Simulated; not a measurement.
# TiAl: stiffness from a series of strains

```
CELL_PARAMETERS angstrom
2.83730 0.00000 0.00000
0.00000 2.83730 0.00000
0.00000 0.00000 4.05910
ATOMIC_POSITIONS crystal
Ti 0.00000 0.00000 0.00000
Al 0.50000 0.50000 0.50000
```

Atom numbers follow the list: Ti1, Al2.

The conventional cell has a = 2.837 Å, b = 2.837 Å, c = 4.059 Å, α = 90.00°, β = 90.00°, γ = 90.00°. Around Ti (atom 1) lie 4 Ti at 2.84 Å and 8 Al at 2.85 Å. Al (atom 2) has 4 Al at 2.84 Å and 8 Ti at 2.85 Å as nearest neighbours.

The cell comes from COD entry 1532769, which wasn't checked; take it as a given geometry.

Spin polarisation is left out, and whether a magnetic state lies lower isn't shown here.

Method: DFT, PBEsol, all-electron LAPW, scalar-relativistic.

Settings: a Γ-centred 12×12×8 k mesh, Fermi–Dirac smearing of 0.05 eV, basis error target 1 meV/atom, no spin polarisation.

The strain is applied along the Cartesian axes of the cell as listed (the other components stay zero). Fractional coordinates are held (clamped ions).

σ is the change of stress from the unstrained cell, whose pressure is -3.98 GPa (positive in compression); in σ tension is positive, so slopes are stress–strain coefficients at that pressure. In a metal the k mesh adds noise.

Only quantities that a quadratic follows smoothly over the whole series are listed; rougher ones are left out.

```
    εzz  σzz (GPa)  σxx (GPa)
-0.0200      -3.17      -1.67
-0.0100      -1.60      -0.79
 0.0000       0.00       0.00
 0.0200       3.23       1.36
```

Fit the series and read off the stiffness at zero strain.

Least-squares fits y = p0 + p1 x + p2 x² to the rows give σzz (GPa): p1 = 160, p2 = 82; σxx (GPa): p1 = 75.7, p2 = -390. So C33 = 160 GPa and C13 = 76 GPa, for these axes.

One run, at εzz = 0.0100, is withheld. Predict its row.

The fits give 1.61, 0.72; the run gave 1.63, 0.71.

Run times: 5 timed runs behind this (inputs of 2 atoms) took 29 to 36 s of wall time each (median 30 s), on one thread of Arm Neoverse N1. Launch command: `dft run input.yaml --threads 1 --pin off --max-ram 3072MiB --backend cpu --events-out ev --progress --plain --runs-dir out`. The hosts were shared, so the times are rough. The program was a development build.
